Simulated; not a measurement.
PdCl2 in space group Pnnm (No. 58; Pd on 2b, Cl on 4g) is relaxed with the unnamed program at the LDA level (PAW). What lattice parameters of the conventional cell result?

a = 3.546 Å, b = 10.508 Å, c = 3.347 Å.

Give the free coordinates with the occupied sites.

In one choice of origin and axes:

```json
[
 {"atom": "Pd", "site": "2b", "symmetry": "..2/m", "x": "0.0000", "y": "0.0000", "z": "0.5000"},
 {"atom": "Cl", "site": "4g", "symmetry": "..m", "x": "0.3607", "y": "0.3607", "z": "0.5000"}
]
```

Is it a metal or does it have a gap at this level?

A gap of 0.53 eV, indirect.

The workflow started from a Materials Project entry (that database holds measured and hypothetical structures alike); the Crystallography Open Database files this formula in space group No. 58, but the cells were not matched. Its standing as an ambient phase is unchecked. The LDA relaxation kept the symmetry of its start; whether a distortion lowers the energy is not shown. No spin polarisation was allowed. A crystal of weakly bound chains computed without a dispersion correction: the cell and the soft elastic constants depend strongly on that. Spin–orbit coupling is left out wherever it is not named.

Potentials: the later of the program's two PAW sets.
